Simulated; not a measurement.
MoSe2 (P6_3/mmc), relaxed with PBE+D3(BJ) (plane waves, PAW): a = b = 3.277 Å, c = 12.726 Å, α = β = 90.00°, γ = 120.00°.

| Quantity | Value |
|---|---|
| gap (eV) | 0.73 |
| ΔH_f (eV/atom) | -0.68 |
| B₀ by P(V) fit (GPa) | 45.5 |
| electron conductivity mass (mₑ) | 0.52 |

The same phase is relaxed and computed with LDA in the same code. What are the cell and these values now?

a = b = 3.248 Å, c = 12.742 Å, α = β = 90.00°, γ = 120.00°.

- gap (eV) = 0.72
- ΔH_f (eV/atom) = -0.73
- B₀ by P(V) fit (GPa) = 40.1
- electron conductivity mass (mₑ) = 0.50

Weakly bound layers, chains or molecules computed without a dispersion correction, so cells and soft constants are ill determined: MoSe2, P6_3/mmc (Mo on 2c, Se on 4f) with LDA. All cells were relaxed under the symmetry of their starts (and spin orders); stability against distortions was not tested throughout. Rows with no word on spin ran without spin polarisation. Spin–orbit coupling is left out wherever it is not named.

Potentials: the earlier of the program's two PAW sets. The files were generated under PBE; for other functionals the program regenerates the frozen cores, and for LDA and PBEsol the local potential too.

The program is a plane-wave DFT code.

Formation energies count from the lowest solids of the elements computed at the same level, not from gases.
